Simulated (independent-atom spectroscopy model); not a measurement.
Simulated survey. Each area is atoms × Dirac-Hartree-Slater cross section × dipole angular factor (unpolarised light) × TPP-2M mean free path, with flat transmission and tabulated elemental binding energies, so there are no chemical shifts. The TPP-2M gap parameter is set to 0, which shortens the paths if the solid is an insulator. At this photon energy non-dipole terms are ignored and TPP-2M is extrapolated. Listed are full shells bound by more than 14 eV, with kinetic energy above 150 eV and area above 1 % of the strongest (a doublet is listed only if both partners pass the cuts on binding and kinetic energy, and then whole if its stronger partner passes 1 %); Auger lines and the 2s levels of N, O and F are left out, and shallow levels are bands in real solids. Conditions: photon energy 2984.3 eV, 45° between source and analyser; density 10.044 g/cm³.

Question: Every element of the compound shows at least one peak. Which elements are present, and in what ratio?

```
binding energy (eV)  relative intensity
               21.3                 4.6
               37.4                 1.6
               47.3                17.6
               50.5                 9.5
               81.4                 9.9
              129.0                36.4
              188.0                 2.4
              247.4                20.6
              265.6                10.7
              307.2                61.9
              311.9                43.0
              347.2                 8.5
              496.5               100.0
              521.3                53.1
              628.1                44.1
             1083.4                99.2
             1110.9                69.5
             1419.8                62.0
             1541.0                29.3
             1723.0                17.9
```

In this model the signal per atom, relative to the largest, is 1.00 for the peak at 1083.4, 0.336 for the peak at 496.5, 0.0122 for the peak at 188.0.

Answer: SmB₂Rh₃. Assignments: 21.3 Sm 5p, 37.4 Sm 5s, 47.3 Rh 4p3/2, 50.5 Rh 4p1/2, 81.4 Rh 4s, 129.0 Sm 4d, 188.0 B 1s, 247.4 Sm 4p3/2, 265.6 Sm 4p1/2, 307.2 Rh 3d5/2, 311.9 Rh 3d3/2, 347.2 Sm 4s, 496.5 Rh 3p3/2, 521.3 Rh 3p1/2, 628.1 Rh 3s, 1083.4 Sm 3d5/2, 1110.9 Sm 3d3/2, 1419.8 Sm 3p3/2, 1541.0 Sm 3p1/2, 1723.0 Sm 3s. Intensity over signal per atom gives Sm 99.2/1.00 ≈ 99, Rh 100.0/0.336 ≈ 300, B 2.4/0.0122 ≈ 200, in the ratio 1 : 3 : 2.
